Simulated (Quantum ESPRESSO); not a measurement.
```yaml
crystal:
  lattice:
    - [4.17708, 0.00000, 0.00000]
    - [-2.08854, 3.61746, 0.00000]
    - [0.00000, 0.00000, 7.69800]
  atoms:
    - { symbol: Li, position: [0.00000, 0.00000, 0.25000] }
    - { symbol: Li, position: [0.00000, 0.00000, 0.75000] }
    - { symbol: Li, position: [0.33333, 0.66667, 0.58517] }
    - { symbol: Li, position: [0.66667, 0.33333, 0.41483] }
    - { symbol: Li, position: [0.66667, 0.33333, 0.08517] }
    - { symbol: Li, position: [0.33333, 0.66667, 0.91483] }
    - { symbol: P, position: [0.33333, 0.66667, 0.25000] }
    - { symbol: P, position: [0.66667, 0.33333, 0.75000] }
```
The cell was made here from a computed Materials Project entry: strained by +2 % along the unique axis and by -1 % across it, atoms relaxed (PBE without dispersion, pw.x of a modified build of Quantum ESPRESSO, symmetry kept). The parent is Li3P in P6₃/mmc; whether this form has been observed was not checked. Stability against distortions was not tested.

A lattice sum over point charges, one formal value an element (Li +1, P -3), with no Sternheimer factor, costs far less than a self-consistent run. Taken along the main axis of each site's self-consistent tensor, it gives:

```
site              V along that axis, point charges (a.u.)
----------------  ---------------------------------------
Li1 (atoms 1, 2)                                    0.074
P (atoms 7, 8)                                     -0.004
```

Question: How do the values of PBE PAW (JTH datasets; density from pw.x of Quantum ESPRESSO, gradients reconstructed from it by a script) compare?

Answer: 
| site | Vzz, PAW (a.u.) | PAW over point charges |
|---|---|---|
| Li1 | 0.034 | 0.5 |
| P | 0.243 | -55 |
Along that axis the sign differs on P.  Cores are frozen. Against all-electron runs on small test molecules, this scheme's |Vzz| missed by +6 % on Li. P had no test against all-electron runs.
